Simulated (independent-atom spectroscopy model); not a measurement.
Model calculation of the refractive index n = 1 − δ + i β from Henke atomic scattering factors, independent atoms; the tables cover 30 eV to 30 keV.

The intended calculation: PrB₄Os₂Ir₂, density 13.387 g/cm³, photon energy 524.9 eV.

Task: This was typed. What does the program do?

```yaml
formula: Pr2B2Os4Ir
density: 13.387   # g/cm3
photon_energy: 524.9   # eV
```

Result: It runs and returns δ = 3.720e-03, β = 2.523e-03. The atom counts were typed in reverse order, Pr₂B₂Os₄Ir for PrB₄Os₂Ir₂. The sound input gives δ = 3.854e-03 and β = 2.651e-03.
